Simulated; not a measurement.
Input and command of a plane-wave DFT calculation:

```yaml
crystal:
  lattice:
    - [2.8840753618, -5.0915285718, -0.0367504535]
    - [2.8840753618, 5.0915285718, -0.0367504535]
    - [-2.057984874, 0.0, 5.414408514]
  atoms:
    - { symbol: Rb, position: [0.8472434099, 0.1527565901, 0.5] }
    - { symbol: Rb, position: [0.1527565901, 0.8472434099, 0.5] }
    - { symbol: Rb, position: [0.5, 0.5, 0.5] }
    - { symbol: Rb, position: [0.0, 0.0, 0.0], spin: 0.11 }
    - { symbol: Ni, position: [0.3104778179, 0.6895221821, 0.0], spin: 1.77 }
    - { symbol: Ni, position: [0.6895221821, 0.3104778179, 0.0], spin: 1.77 }
    - { symbol: O, position: [0.275645827, 0.275645827, 0.7708857336], spin: 0.78 }
    - { symbol: O, position: [0.446066828, 0.0804867076, 0.2258342073], spin: 0.66 }
    - { symbol: O, position: [0.0804867076, 0.446066828, 0.2258342073], spin: 0.66 }
    - { symbol: O, position: [0.553933172, 0.9195132924, 0.7741657927], spin: 0.66 }
    - { symbol: O, position: [0.9195132924, 0.553933172, 0.7741657927], spin: 0.66 }
    - { symbol: O, position: [0.724354173, 0.724354173, 0.2291142664], spin: 0.78 }
basis:
  ecutwfc: 420
kpoints:
  mp_grid: { grid: [8, 8, 8] }
hamiltonian:
  xc: pbe
scf:
  occupations: { method: gaussian, width: 0.1 }
output:
  forces: true
  stress: true
  eigenvalues: true
  populations: true
magnetization:
  spin_polarized: true
```

```bash
dft run input.yaml --threads 2 --pin off --max-ram 3584MiB --backend cpu --events-out ev --progress --plain --runs-dir out
```

Processor: Arm Neoverse V2, 2 threads, on a host shared with other jobs.

Question: How long does it run, and how much memory does it take?

Answer: About 4.1 min on 2 threads of Arm Neoverse V2 (shared host), peak memory 2.1 GiB. It solves 70 bands at 150 k points (the mesh reduced by the symmetry that the task leaves, which can be less than the crystal's) with about 3095 plane waves, in 19 SCF iterations.
